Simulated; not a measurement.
Given:

V3Si:
```
CELL_PARAMETERS angstrom
      4.67751     0.00000     0.00000
      0.00000     4.67751     0.00000
      0.00000     0.00000     4.67751
ATOMIC_POSITIONS crystal
  Si 0.00000 0.00000 0.00000
  Si 0.50000 0.50000 0.50000
  V  0.25000 0.00000 0.50000
  V  0.50000 0.75000 0.00000
  V  0.75000 0.00000 0.50000
  V  0.50000 0.25000 0.00000
  V  0.00000 0.50000 0.75000
  V  0.00000 0.50000 0.25000
```
Starting moments (μB, in the order of the atoms Si Si V V V V V V): 0.0 0.0 0.3 0.3 0.3 0.3 0.3 0.3.

This is the r²SCAN-relaxed structure.

Task: All from the unnamed program at the r²SCAN level (PAW), unless another level is named. Give the Poisson's ratio.

Result: 0.33.

Task: And the elastic constants (relaxed ions, GPa)?

Result: C11 = 308, C12 = 155, C44 = 79.8.

Space group Pm-3n (A15 (Cr3Si type)). The cell was relaxed with r²SCAN under the symmetry of its start. The final state is ferromagnetic, the only order run, not a proven ground state. Other orbital occupations within this spin state were not tried. As this level gives no gap, shear constants depend on the k-mesh and smearing (Fermi–Dirac, 0.1 eV here).

Potentials: the later of the program's two PAW sets.
